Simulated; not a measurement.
NbCuN₂:
Space group R-3m, hexagonal axes (No. 166); a = b = 3.1214 Å, c = 17.3001 Å, α = β = 90.00°, γ = 120.00°

| atom | site | symmetry | x | y | z |
|---|---|---|---|---|---|
| Nb | 3b | -3m | 0.0000 | 0.0000 | 0.5000 |
| Cu | 3a | -3m | 0.0000 | 0.0000 | 0.0000 |
| N | 6c | 3m | 0.0000 | 0.0000 | 0.1053 |
(The calculation used a cell of 4 atoms; values per cell refer to that cell.)

Relaxed with PBEsol. DFT-PBEsol with PAW potentials gives a gap of 0.14 eV.

Q: What gap does HSE06 give on the same cell (PAW)?

A: 1.11 eV, 0.96 eV more. The hybrid was solved on a coarser mesh and at special points; its gap is the smallest among all of these.

Cost on shared cores: the PBEsol run (SCF on a 10×10×10 mesh, then bands and DOS) very roughly 30 core-seconds, the HSE06 run (SCF on 8×8×8, then a few points) around 3 core-minutes (rough); the tasks are unlike.

The start of the workflow was typed in or built on a structure type; neither database checked (COD, Materials Project) lists it. Its standing as an ambient phase is unchecked. The cell was relaxed with PBEsol under the symmetry of its start; of distortions, only those at the zone centre were tested. The workflow began spin-polarised and lost its moments. Spin–orbit coupling is left out wherever it is not named.

Potentials: the earlier of the program's two PAW sets. The files were generated under PBE; for other functionals the program regenerates the frozen cores, and for LDA and PBEsol the local potential too.
